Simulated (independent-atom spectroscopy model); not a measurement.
## X-ray fluorescence of Hf₃N₄

Material: Hf₃N₄, density 13.058 g/cm³ (from a cell in the Crystallography Open Database). Calculated with the Sherman equation for a thick sample under monochromatic light: primary fluorescence only, ideal detector. Only a fixed set of main lines is modelled (Kα, Kβ; from Sc Lℓ, Lη, Lα, Lβ1-4,6,15, Lγ1-3; from Gd Mα and Mβ, which are rough), and Siegbahn partners within 80 eV are merged at their weighted mean. Lines under 1 keV or 0.3 % are left out.

Input settings:

```yaml
task: "xrf"
elements: ["Hf", "N"]
counts: [3, 4]
density: 13.058   # g/cm^3
photon_energy: 59.54   # keV
incidence_angle: 90   # deg
take_off_angle: 30   # deg
```

Conditions: 59.54 keV photons, incidence 90°, take-off 30° from the surface.

| energy (keV) | assignment | relative intensity | depth (μm) |
| --- | --- | --- | --- |
| 1.645 | Hf Mα1,2 | 2.7 | 0.32 |
| 1.699 | Hf Mβ | 0.43 | 0.16 |
| 6.960 | Hf Lℓ | 3.3 | 1.9 |
| 7.893 | Hf Lα1,2 | 100.0 | 2.6 |
| 8.139 | Hf Lη | 1.9 | 2.8 |
| 8.905 | Hf Lβ4 | 34.3 | 3.5 |
| 9.023 | Hf Lβ6 | 1.5 | 3.6 |
| 9.023 | Hf Lβ1 | 94.2 | 3.6 |
| 9.163 | Hf Lβ3 | 47.4 | 3.7 |
| 9.346 | Hf Lβ2,15 | 26.5 | 3.9 |
| 10.516 | Hf Lγ1 | 10.0 | 2.1 |
| 10.866 | Hf Lγ2,3 | 9.4 | 1.7 |

The depth is the 1/e sampling depth of each line in this geometry.

No peak is listed for N: its lines are not excited, lie outside the range or fall under the cut.
